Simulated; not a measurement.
BaNbHO2:
```yaml
crystal:
  lattice:
    - [4.13808, 0.00000, 0.00000]
    - [0.00000, 4.13808, 0.00000]
    - [0.00000, 0.00000, 3.95930]
  atoms:
    - { symbol: Ba, position: [0.50000, 0.50000, 0.50000] }
    - { symbol: Nb, position: [0.00000, 0.00000, 0.00000] }
    - { symbol: O, position: [0.50000, 0.00000, 0.00000] }
    - { symbol: O, position: [0.00000, 0.50000, 0.00000] }
    - { symbol: H, position: [0.00000, 0.00000, 0.50000] }
```

Relaxed with r²SCAN. Special points in fractions of this cell's reciprocal vectors: Γ (0.000, 0.000, 0.000); X (0.000, 0.500, 0.000); M (0.500, 0.500, 0.000); Z (0.000, 0.000, 0.500); R (0.000, 0.500, 0.500); A (0.500, 0.500, 0.500).

### Question
List the band energies nearest the Fermi level at these points for plane-wave PAW r²SCAN with spin–orbit coupling.

### Answer
In eV from the Fermi level; about four levels below and three above (degenerate sets whole), none deeper than 8.9 eV; points with the same levels are listed once.

```csv
k,below,above
Γ,-0.62 -0.62 -0.54 -0.54,1.84 1.84 1.94 1.94
X,-5.15 -5.15 -0.34 -0.34,0.97 0.97 1.60 1.60
M,-6.40 -6.40 -6.39 -6.39 -4.11 -4.11,1.71 1.71 1.78 1.78
Z,-0.91 -0.91 -0.45 -0.45,0.46 0.46 3.15 3.15
R,-4.06 -4.06 -1.86 -1.86,0.31 0.31 1.01 1.01
A,-5.45 -5.45 -4.04 -4.04,0.70 0.70 1.20 1.20
```

Space group P4/mmm. The start of the workflow was typed in or built on a structure type; neither database checked (COD, Materials Project) lists it. Whether it is the stable phase at ambient conditions was not checked. Symmetry was held in the r²SCAN relaxation; its stability against distortions is not shown here. The workflow began spin-polarised and lost its moments. The cell computed holds one magnetic atom, so no antiferromagnetic order was within reach.

Potentials: the earlier of the program's two PAW sets. The files were generated under PBE; for other functionals the program regenerates the frozen cores, and for LDA and PBEsol the local potential too.
